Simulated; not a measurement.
Input file for the program:

Input:
```yaml
crystal:
  lattice:
    - [0.0, 3.5829117329, 3.5829117329]
    - [3.5829117329, 0.0, 3.5829117329]
    - [3.5829117329, 3.5829117329, 0.0]
  atoms:
    - { symbol: Bi, position: [0.0, 0.0, 0.0] }
    - { symbol: Bi, position: [0.25, 0.25, 0.25] }
kpoints:
  mp_grid: { grid: [21, 21, 21] }
hamiltonian:
  xc: pbesol
  pseudopotentials: { paw: { folder: ./paw }, kind: paw }
scf:
  occupations: { method: fermi_dirac, width: 0.1 }
elastic: { mode: relaxed_ion, stencil: two_point, amplitude: 0.005, f_tol: 0.0005 }
```

Output (shortened):

```
Pseudopotential: Bi, paw, valence charge 15
Functional definition: PBEsol
Crystal: 2 atoms, lattice volume = 91.990 Å³
Basis set: ecut = 420 eV, 1807 PW (Γ), exchange–correlation on 72×72×72 points (8 copies of the dense FFT grid, shifted against one another)
Bands: 19, of which v1, the nominal top of the filled ones, is band 15 counted from 1 (14 counted from 0)
Symmetry: 48 space group operations
Space group: Fd-3m (ITA 227), of the structure as read, at distance tolerance 4.5e-5 Å
k-points: 286 of 9261
SCF 1 converged in 11 iterations: F = -24488.404855 eV  dr2 = 3.76e-14
Crystal: 2 atoms, lattice volume = 91.530 Å³
Symmetry: 16 space group operations
k-points: 726 of 9261
SCF 2 converged in 9 iterations: F = -24488.404625 eV  dr2 = 5.44e-15
Crystal: 2 atoms, lattice volume = 92.449 Å³
Basis set: ecut = 420 eV, 1825 PW (Γ), exchange–correlation on 72×72×72 points (8 copies of the dense FFT grid, shifted against one another)
SCF 3 converged in 8 iterations: F = -24488.404617 eV  dr2 = 2.11e-14
Crystal: 2 atoms, lattice volume = 91.989 Å³
Basis set: ecut = 420 eV, 1811 PW (Γ), exchange–correlation on 72×72×72 points (8 copies of the dense FFT grid, shifted against one another)
Symmetry: 8 space group operations
k-points: 1331 of 9261
SCF 4 converged in 11 iterations: F = -24488.404791 eV  dr2 = 6.36e-14
relax step   1: F+E_penalty+E_count = -24488.40479119 eV  Δ(F+E_penalty+E_count) = +0.000e0 eV  max|allowed force component| = 3.771e-2 eV/Å  Δτ_max = 0.0000 Å  (11 SCF iters, accepted)
Crystal: 2 atoms, lattice volume = 91.989 Å³
SCF 5 converged in 9 iterations: F = -24488.404907 eV  dr2 = 4.56e-14
relax step   2: F+E_penalty+E_count = -24488.40490729 eV  Δ(F+E_penalty+E_count) = -1.161e-4 eV  max|allowed force component| = 1.940e-2 eV/Å  Δτ_max = 0.0063 Å  (9 SCF iters, accepted)
Crystal: 2 atoms, lattice volume = 91.989 Å³
SCF 6 converged in 9 iterations: F = -24488.404949 eV  dr2 = 1.11e-14
relax step   3: F+E_penalty+E_count = -24488.40494913 eV  Δ(F+E_penalty+E_count) = -4.184e-5 eV  max|allowed force component| = 9.638e-6 eV/Å  Δτ_max = 0.0022 Å  (9 SCF iters, accepted)
Crystal: 2 atoms, lattice volume = 91.989 Å³
SCF 7 converged in 2 iterations: F = -24488.404949 eV  dr2 = 5.76e-15
Crystal: 2 atoms, lattice volume = 91.989 Å³
SCF 8 converged in 11 iterations: F = -24488.404791 eV  dr2 = 6.14e-14
relax step   1: F+E_penalty+E_count = -24488.40479119 eV  Δ(F+E_penalty+E_count) = +0.000e0 eV  max|allowed force component| = 3.771e-2 eV/Å  Δτ_max = 0.0000 Å  (11 SCF iters, accepted)
Crystal: 2 atoms, lattice volume = 91.989 Å³
SCF 9 converged in 9 iterations: F = -24488.404949 eV  dr2 = 2.09e-14
relax step   2: F+E_penalty+E_count = -24488.40494913 eV  Δ(F+E_penalty+E_count) = -1.579e-4 eV  max|allowed force component| = 2.839e-5 eV/Å  Δτ_max = 0.0042 Å  (9 SCF iters, accepted)
Crystal: 2 atoms, lattice volume = 91.989 Å³
SCF 10 converged in 2 iterations: F = -24488.404949 eV  dr2 = 6.65e-15
SCF converged after 11 iterations
Free energy (F): -24488.404855 eV
Harris-Foulkes:  -24488.404855 eV  (|F-HF|=7.28e-12)
Internal energy: -24488.371337 eV  (E = F + TS)
E sigma→0 (E₀):  -24488.388096 eV
Entropy (-TS):   -0.033517 eV (-16.759 meV/atom)
Fermi energy:    6.371797 eV
--- Per-component energies (eV) ---
  E_band       = -315.794537
  E_kinetic    = 508.096521
  E_local      = -3333.286430  (includes V_loc(G=0)·N_el)
  E_nonlocal   = 820.413843
  E_hartree    = 1270.353891
  E_xc         = -299.875050
  E_vxc        = -260.556201  (∫ρ·V_xc dr)
  E_paw        = -21018.693705  (= ΣΔE_a)
  E_vpaw       = -591.170463  (= ΣTr[D̂ρ^β])
  E_aug_tail   = 0.000418  (compensation charges beyond the density's cutoff)
  E_ewald      = -2435.560415
  E_core_change = 0.179589  (= ΣΔE_core)
  E_smearing   = -0.033517  (= −TS)
  E_closure    = 0.000000  (closes the sum)
  Σ components = -24488.404855   (vs F -24488.404855, Δ=0.00e0)
--- Forces (eV/Å), atoms counted from 1 ---
  atom   1  Bi     0.00000000     0.00000000     0.00000000
  atom   2  Bi     0.00000000     0.00000000     0.00000000
  max |Σ_I F_I| component: 2.22e-16 eV/Å
--- Stress (GPa, compression-positive) ---
       -0.001510       0.000000       0.000000
        0.000000      -0.001510       0.000000
        0.000000       0.000000      -0.001510
  P = ⅓ Tr σ = -0.0015 GPa (-0.015 kbar)
--- Band table (eV; the first three rows and the last of 286) ---
  k-point 0: bands = ["-16.3761", "-16.3761", "-16.3761", "-16.3287", "-16.3287", "-16.1415", "-16.1415", "-16.1310", "-16.1310", "-16.1310", "-6.2568", "-1.3064", "5.0703", "5.0703", "5.0703", "7.2826", "7.2826", "7.2826", "9.5930"]
  k-point 1: bands = ["-16.3771", "-16.3771", "-16.3757", "-16.3273", "-16.3273", "-16.1447", "-16.1447", "-16.1315", "-16.1280", "-16.1280", "-6.2424", "-1.3439", "5.0420", "5.0420", "5.0423", "7.2986", "7.3214", "7.3214", "9.7022"]
  k-point 2: bands = ["-16.3798", "-16.3798", "-16.3745", "-16.3236", "-16.3236", "-16.1505", "-16.1505", "-16.1331", "-16.1230", "-16.1230", "-6.1994", "-1.4530", "4.9584", "4.9649", "4.9649", "7.3688", "7.4283", "7.4283", "9.9983"]
  k-point 285: bands = ["-16.4195", "-16.4175", "-16.2875", "-16.2728", "-16.2435", "-16.2325", "-16.2195", "-16.2074", "-16.0794", "-16.0774", "-4.4175", "-4.1770", "3.0279", "3.1710", "6.8896", "7.1881", "9.2391", "9.3841", "12.4913"]
--- Elastic constants: 2 strain directions × 2 members + reference (group order 48) ---
  dense FFT box of the reference and of every strained cell: 36×36×36
  strains applied: 11, 23; error gains: componentwise 1.00 (the most a stress slope's error grows in a printed constant), spectral 1.73 (1 for all six strains …
  C = ∂σ_k/∂η_j (tension-positive GPa; Voigt order 11 22 33 23 13 12):
        32.578     32.426     32.426      0.000      0.000      0.000
        32.426     32.578     32.426      0.000      0.000      0.000
        32.426     32.426     32.578      0.000      0.000      0.000
         0.000      0.000      0.000    -13.092      0.000      0.000
         0.000      0.000      0.000      0.000    -13.092      0.000
         0.000      0.000      0.000      0.000      0.000    -13.092
  reference stress σ⁰ (GPa):      0.002      0.002      0.002      0.000      0.000      0.000
  moduli (Voigt/Reuss/Hill, GPa): K = 32.48/32.48/32.48   G = -7.82/0.19/-3.82   E = -11.92   ν = 0.561
  mechanically stable: NO (min eigenvalue of sym C = -13.09 GPa)
  strain η (Voigt 11):  stress-route row diagonal C_11 = 32.58 GPa, energy-path curvature d²(F+E_count+ΔE)/dδ²/Ω₀ = 32.58 GPa
         δ    σ_11 (GPa)             F (eV)   n_scf  n_hpsi   n_pw
    -5.000e-3      -0.1615      -24488.4046252       9  277964   1820   relax 0 steps, max|allowed force component| 4.44e-16 eV/Å
     5.000e-3       0.1643      -24488.4046171       8  246327   1832   relax 0 steps, max|allowed force component| 4.44e-16 eV/Å
  strain η (Voigt 23):  stress-route row diagonal C_44 = -13.09 GPa, energy-path curvature d²(F+E_count+ΔE)/dδ²/Ω₀ = -13.08 GPa
         δ    σ_23 (GPa)             F (eV)   n_scf  n_hpsi   n_pw
    -5.000e-3       0.0655      -24488.4049491       2  263301   1823   relax 3 steps, max|allowed force component| 9.64e-6 eV/Å
     5.000e-3      -0.0655      -24488.4049491       2  263348   1823   relax 2 steps, max|allowed force component| 2.84e-5 eV/Å
```

Cost: about 14 core-minutes (a rough figure) on shared cores.

The start of the workflow was typed in or built on a structure type; neither database checked (COD, Materials Project) lists it. It is not the phase usual at ambient conditions (space group No. 166). The PBEsol relaxation kept the symmetry of its start. At this level the phase is mechanically unstable. As this level gives no gap, shear constants depend on the k-mesh and smearing (Fermi–Dirac, 0.1 eV here). Spin–orbit coupling is left out wherever it is not named.

Potentials: the earlier of the program's two PAW sets. The files were generated under PBE; for other functionals the program regenerates the frozen cores, and for LDA and PBEsol the local potential too.

The program is a plane-wave DFT code.
